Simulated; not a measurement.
Data:

TePb:
```
TePb
1.0
    0.00000     3.28437     3.28437
    3.28437     0.00000     3.28437
    3.28437     3.28437     0.00000
Pb Te
1 1
Direct
  0.50000   0.50000   0.50000
  0.00000   0.00000   0.00000
```

This is the PBE-relaxed structure.

Question: All from plane-wave PAW PBE, unless another level is named. Estimate the band gap.

Answer: 0.83 eV (direct).

Question: Next, the weight of the conduction-edge state by species (Voronoi cells)?

Answer: Pb 64 %, Te 36 %.

Question: What about the valence-band maximum?

Answer: at L.

Space group Fm-3m (rock salt). Symmetry was held in the PBE relaxation. The volume moved by -29 % from the start of the relaxation. Spin–orbit coupling is left out wherever it is not named.

Potentials: the later of the program's two PAW sets.
